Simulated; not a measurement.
A starting guess for Y$_{3}$Si$_{5}$:

```xyz
8
Lattice="6.8635 0.0000 0.0000 -3.4317 5.9439 0.0000 0.0000 0.0000 4.2106" Properties=species:S:1:pos:R:3 pbc="T T T"
Y     -2.2789     3.9472     0.0000
Y      4.5578     0.0000     0.0000
Y      1.1528     1.9967     0.0000
Si     3.4317     1.9813     2.1053
Si     0.0000     3.9626     2.1053
Si    -1.0904     1.8886     2.1053
Si     2.1807     0.0000     2.1053
Si     2.3414     4.0554     2.1053
```

Question: What pressure and largest force component does plane-wave PAW r²SCAN find here?

Answer: -4.1 GPa and 0.52 eV/Å.

Question: Cell and atoms are relaxed under the start's symmetry. What changes?

Answer: The volume shrinks by 7.2 % and the energy changes by -42 meV/atom; space group P-62m. Structure at the end of this first relaxation, on a coarse k-mesh:
```xyz
8
Lattice="6.6600 0.0000 0.0000 -3.3300 5.7677 0.0000 0.0000 0.0000 4.1507" Properties=species:S:1:pos:R:3 pbc="T T T"
Y     -2.1647     3.7493     0.0000
Y      4.3293     0.0000     0.0000
Y      1.1653     2.0184     0.0000
Si     3.3300     1.9226     2.0753
Si     0.0000     3.8451     2.0753
Si    -0.9538     1.6520     2.0753
Si     1.9075     0.0000     2.0753
Si     2.3762     4.1157     2.0753
```

The start of the workflow was typed in or built on a structure type; neither database checked (COD, Materials Project) lists it. Its standing as an ambient phase is unchecked. The r²SCAN relaxation kept the symmetry of its start; its stability against distortions is not shown here. No spin polarisation was allowed.

Potentials: the earlier of the program's two PAW sets. The files were generated under PBE; for other functionals the program regenerates the frozen cores, and for LDA and PBEsol the local potential too.
